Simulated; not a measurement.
Ti (hcp (Mg type), P6_3/mmc) at seven volumes, DFT-LDA with PAW potentials, shape and atoms relaxed at each. One row is withheld.

```
V (Å³/atom)  P (GPa)
-----------  -------
14.652         14.11
15.135          8.77
15.618          4.10
16.101          0.01
16.584         -3.56
17.067         -6.69
17.550             ?
```

Question: Fit the shown pressures and predict the withheld one.

Answer: P = (3/2)B₀(x^(7/2) − x^(5/2))[1 + (3/4)(B′ − 4)(x − 1)] with x = (V₀/V)^(2/3). Least squares on the six rows gives V₀ = 16.103 Å³/atom, B₀ = 127 GPa, B′ = 3.44. At V = 17.550, x = 0.9442 and P = -9.42 GPa. The run itself gave -9.41 GPa.

The LDA relaxation kept the symmetry of its start; of distortions, only those at the zone centre were tested. The run is not spin-polarised.

Potentials: the earlier of the program's two PAW sets. The files were generated under PBE; for other functionals the program regenerates the frozen cores, and for LDA and PBEsol the local potential too.
